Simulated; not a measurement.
SiRu:
```xyz
8
Lattice="4.6896 0.0000 0.0000 0.0000 4.6896 0.0000 0.0000 0.0000 4.6896" Properties=species:S:1:pos:R:3 pbc="T T T"
Ru     0.6148     0.6148     0.6148
Ru     2.9596     1.7300     4.0748
Ru     4.0748     2.9596     1.7300
Ru     1.7300     4.0748     2.9596
Si     3.9311     3.9311     3.9311
Si     1.5863     3.1033     0.7585
Si     0.7585     1.5863     3.1033
Si     3.1033     0.7585     1.5863
```

Relaxed with PBEsol. Special points in fractions of this cell's reciprocal vectors: Γ (0.000, 0.000, 0.000); X (0.000, 0.500, 0.000); M (0.500, 0.500, 0.000); R (0.500, 0.500, 0.500); X1 (0.500, 0.000, 0.000).

Q: List the band energies nearest the valence-band maximum at these points for PBEsol with spin–orbit coupling in a plane-wave PAW code.

A: In eV from the valence-band maximum; about four levels below and three above (degenerate sets whole), none deeper than 8.9 eV; points with the same levels are listed once.

```csv
k,below,above
Γ,-0.33 -0.33 -0.33 -0.33,0.96 0.96 1.06 1.06 1.06 1.06
X,-0.22 -0.22 -0.12 -0.12,0.22 0.22 0.31 0.31
M,-0.88 -0.88 -0.88 -0.88,1.01 1.01 1.01 1.01
R,-1.14 -1.14 -1.14 -1.14 -1.14 -1.14 -0.98 -0.98,0.63 0.63 0.68 0.68 0.68 0.68 0.68 0.68
```

Space group P2_13. Symmetry was held in the PBEsol relaxation. No spin polarisation was allowed.

Potentials: the later of the program's two PAW sets.
